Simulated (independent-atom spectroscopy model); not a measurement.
X-ray reflectivity of Sn / VO₂ / Al₂O₃

Model calculation of the specular X-ray reflectivity by Parratt recursion with Névot-Croce roughness and Henke factors; no beam divergence or background; θ is the grazing angle of incidence, not 2θ. Photon energy 8047.8 eV; layers from the top.

| layer | density (g/cm³) | thickness (nm) | roughness of its top (nm) |
| --- | --- | --- | --- |
| Sn | 7.03 | 11.9 | 0.92 |
| VO₂ | 4.27 | 17.5 | 0.15 |
| Al₂O₃ | 3.95 | substrate | 0.54 |

| θ (°) | log₁₀ R |
| --- | --- |
| 0.08 | -0.02 |
| 0.11 | -0.03 |
| 0.14 | -0.04 |
| 0.17 | -0.06 |
| 0.2 | -0.07 |
| 0.23 | -0.09 |
| 0.26 | -0.11 |
| 0.29 | -0.17 |
| 0.32 | -0.27 |
| 0.35 | -0.41 |
| 0.38 | -0.58 |
| 0.41 | -0.82 |
| 0.44 | -1.17 |
| 0.47 | -1.58 |
| 0.5 | -1.94 |
| 0.53 | -2.15 |
| 0.56 | -2.15 |
| 0.59 | -2.05 |
| 0.62 | -2.02 |
| 0.65 | -2.08 |
| 0.68 | -2.22 |
| 0.71 | -2.41 |
| 0.74 | -2.63 |
| 0.77 | -2.92 |
| 0.8 | -3.34 |
| 0.83 | -3.74 |
| 0.86 | -3.55 |
| 0.89 | -3.29 |
| 0.92 | -3.18 |
| 0.95 | -3.17 |
| 0.98 | -3.19 |
| 1.01 | -3.24 |
| 1.04 | -3.35 |
| 1.07 | -3.56 |
| 1.1 | -3.89 |
| 1.13 | -4.45 |
| 1.16 | -5.52 |
| 1.19 | -5.25 |
| 1.22 | -4.62 |
| 1.25 | -4.30 |

The reflectivity stays below one half from 0.35° on. Away from its ends the grid shows 3 minima deeper than 0.02 in log₁₀ R, and log₁₀ R is -4.3 at 1.25°.
